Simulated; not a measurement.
# Data sheet: InSb (DFT)

InSb:
```
InSb
1.0
    4.59730     0.00000     0.00000
   -2.29865     3.98138     0.00000
    0.00000     0.00000     7.56568
In Sb
2 2
Direct
  0.33333   0.66667   0.00044
  0.66667   0.33333   0.50044
  0.33333   0.66667   0.37456
  0.66667   0.33333   0.87456
```

Space group P6_3mc (No. 186), wurtzite; conventional cell a = b = 4.597 Å, c = 7.566 Å, α = β = 90.00°, γ = 120.00°.

Method: DFT-PBEsol with PAW potentials. Geometry: relaxed at this level of theory. Other levels are named where they apply.

**Cell and energy**

- Volume per atom = 34.62 Å³
- Density = 5.67 g/cm³
- Formation energy from the elements (no fitted shifts) = -0.067 eV/atom

**Electronic structure**

* **Electronic character**: no gap, with almost no states at the Fermi level (zero-gap or semimetallic)
* **Density of states at the Fermi level**: 0.01 states/eV per atom (mean over ±0.08 eV)
* **HSE06 gap on the PBEsol cell**: 0.40 eV (a hybrid on a coarse mesh can open a false gap in a semimetal)
* **Gap with spin–orbit coupling**: none (metallic)

**Mechanics**

Bulk modulus (Birch–Murnaghan fit): 42.5 GPa
Pressure derivative B′: 4.8

**Phonons**

- Highest zone-centre frequency = 175 cm⁻¹
- Zone-centre stability = no imaginary mode at Γ

The start of the workflow was typed in or built on a structure type; neither database checked (COD, Materials Project) lists it. It is not the phase usual at ambient conditions (space group No. 216). Symmetry was held in the PBEsol relaxation. As this level gives no gap, phonon frequencies hold no LO–TO term and depend on the k-mesh and smearing (Fermi–Dirac, 0.1 eV here). The references are the lowest solids computed at this level, not always the standard phases. Scalar-relativistic: spin–orbit coupling is off unless named, which matters more the heavier the elements.

Potentials: the earlier of the program's two PAW sets. The files were generated under PBE; for other functionals the program regenerates the frozen cores, and for LDA and PBEsol the local potential too.
